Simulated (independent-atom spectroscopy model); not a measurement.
# X-ray reflectivity of Sn / WS₂ / SiO₂

Model calculation of the specular X-ray reflectivity by Parratt recursion with Névot-Croce roughness and Henke factors; no beam divergence or background; θ is the grazing angle of incidence, not 2θ. Photon energy 8047.8 eV; layers from the top.

```tsv
layer	density (g/cm³)	thickness (nm)	roughness of its top (nm)
Sn	6.41	30.5	0.83
WS₂	7.13	24	0.57
SiO₂	2.2	substrate	0.95
```

(θ (°), log₁₀ R): (0.070, -0.02), (0.090, -0.03), (0.110, -0.03), (0.130, -0.04), (0.150, -0.05), (0.170, -0.06), (0.190, -0.07), (0.210, -0.08), (0.230, -0.09), (0.250, -0.11), (0.270, -0.13), (0.290, -0.16), (0.310, -0.22), (0.330, -0.33), (0.350, -0.58), (0.370, -0.78), (0.390, -1.02), (0.410, -1.22), (0.430, -1.30), (0.450, -1.30), (0.470, -1.82), (0.490, -1.64), (0.510, -1.70), (0.530, -2.11), (0.550, -1.85), (0.570, -1.91), (0.590, -2.51), (0.610, -2.29), (0.630, -2.11), (0.650, -2.46), (0.670, -2.67), (0.690, -2.37), (0.710, -2.54), (0.730, -3.17), (0.750, -2.76), (0.770, -2.57), (0.790, -2.88), (0.810, -3.30), (0.830, -2.94), (0.850, -2.96)

The reflectivity stays below one half from 0.33° on. Away from its ends the grid shows 6 minima deeper than 0.02 in log₁₀ R, and log₁₀ R is -3.0 at 0.85°.
